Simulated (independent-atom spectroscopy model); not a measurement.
**X-ray reflectivity of W / SnO₂ / CuO / Ni / Si**

Simulated: specular X-ray reflectivity by Parratt recursion with Névot-Croce roughness and Henke factors; no beam divergence or background; θ is the grazing angle of incidence, not 2θ. Photon energy 8047.8 eV; layers from the top.

```csv
layer,density (g/cm³),thickness (nm),roughness of its top (nm)
W,17.9,27.8,0.97
SnO₂,6.15,4.34,0.67
CuO,5.56,2.35,0.23
Ni,8.17,1.9,0.63
Si,2.33,substrate,0.35
```

| θ (°) | log₁₀ R |
| --- | --- |
| 0.08 | -0.01 |
| 0.11 | -0.02 |
| 0.14 | -0.02 |
| 0.17 | -0.03 |
| 0.2 | -0.03 |
| 0.23 | -0.04 |
| 0.26 | -0.05 |
| 0.29 | -0.05 |
| 0.32 | -0.06 |
| 0.35 | -0.07 |
| 0.38 | -0.08 |
| 0.41 | -0.10 |
| 0.44 | -0.12 |
| 0.47 | -0.15 |
| 0.5 | -0.21 |
| 0.53 | -0.38 |
| 0.56 | -0.70 |
| 0.59 | -0.86 |
| 0.62 | -1.36 |
| 0.65 | -1.16 |
| 0.68 | -1.46 |
| 0.71 | -1.93 |
| 0.74 | -1.69 |
| 0.77 | -1.81 |
| 0.8 | -2.09 |
| 0.83 | -2.34 |
| 0.86 | -2.48 |
| 0.89 | -2.21 |
| 0.92 | -2.21 |
| 0.95 | -2.88 |
| 0.98 | -3.19 |
| 1.01 | -2.37 |
| 1.04 | -2.38 |
| 1.07 | -3.06 |
| 1.1 | -3.51 |
| 1.13 | -2.72 |
| 1.16 | -2.75 |
| 1.19 | -3.38 |
| 1.22 | -4.49 |
| 1.25 | -3.41 |

The reflectivity stays below one half from 0.53° on. Away from its ends the grid shows 6 minima deeper than 0.02 in log₁₀ R, and log₁₀ R is -3.4 at 1.25°.
